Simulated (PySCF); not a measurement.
Data sheet of F4Te (SMILES F[Te](F)(F)F)

**Molecular properties.** Dipole moment: 3.70 D (M06-2X/def2-TZVP, PySCF) [1]. Dipole moment: 3.33 D (PBE/def2-TZVP, PySCF) [1]. Highest occupied level: -12.35 eV (M06-2X/def2-TZVP, PySCF) [1]. Highest occupied level: -9.12 eV (PBE/def2-TZVP, PySCF) [1]. Mean static polarisability: 34.4 bohr³ (M06-2X/def2-TZVP, PySCF) [1]. Mean static polarisability: 37.0 bohr³ (PBE/def2-TZVP, PySCF) [1]. Orbital gap: 10.98 eV (M06-2X/def2-TZVP, PySCF) [1]. Orbital gap: 5.70 eV (PBE/def2-TZVP, PySCF) [1].

[1] gas phase, geometry PBE0-D3(BJ)/def2-SVP, held in a square-pyramidal C4v shape with Te at the apex. This is not a minimum: the free molecule is a see-saw (C2v), so its dipole moment and levels will differ from these.

Each value carries the errors of the level beside it; levels differ from row to row.
